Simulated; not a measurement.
GeOs:
```
GeOs
1.0
    3.48701     0.00000     0.00000
   -1.74351     3.01984     0.00000
    0.00000     0.00000     2.96432
Os Ge
1 1
Direct
  0.00000   0.00000   0.00000
  0.66667   0.33333   0.50000
```

Relaxed with PBEsol. Special points in fractions of this cell's reciprocal vectors: Γ (0.000, 0.000, 0.000); M (0.500, 0.000, 0.000); K (0.333, 0.333, 0.000); A (0.000, 0.000, 0.500); L (0.500, 0.000, 0.500); H (0.333, 0.333, 0.500).

**Question.** List the band energies nearest the Fermi level at these points for DFT-PBEsol with PAW potentials.

**Answer.** In eV from the Fermi level; about four levels below and three above (degenerate sets whole), none deeper than 8.9 eV; points with the same levels are listed once.

```json
[
 {"k": "Γ", "below": "-3.68 -3.68 -0.38 -0.38", "above": "3.86 5.41 5.41"},
 {"k": "M", "below": "-2.12 -1.22 -0.58 -0.02", "above": "0.81 8.18 8.19"},
 {"k": "K", "below": "-1.99 -1.45 -1.00 -0.70", "above": "0.51 9.36 10.85"},
 {"k": "A", "below": "-3.21 -3.21 -2.02 -2.02", "above": "2.06 5.11 5.11"},
 {"k": "L", "below": "-4.38 -3.52 -0.90 -0.18", "above": "0.59 3.63 3.87"},
 {"k": "H", "below": "-5.18 -1.72 -1.64 -0.01", "above": "2.79 2.81 3.67"}
]
```

Space group P-6m2. A made-up cell: these elements were put on the sites of a structure type; neither database checked (COD, Materials Project) lists it. Whether it is the stable phase at ambient conditions was not checked. The cell keeps a stress of up to 0.2 GPa. Symmetry was held in the PBEsol relaxation. At this level the phase is mechanically unstable. No spin polarisation was allowed. Spin–orbit coupling is left out wherever it is not named.

Potentials: the earlier of the program's two PAW sets. The files were generated under PBE; for other functionals the program regenerates the frozen cores, and for LDA and PBEsol the local potential too.
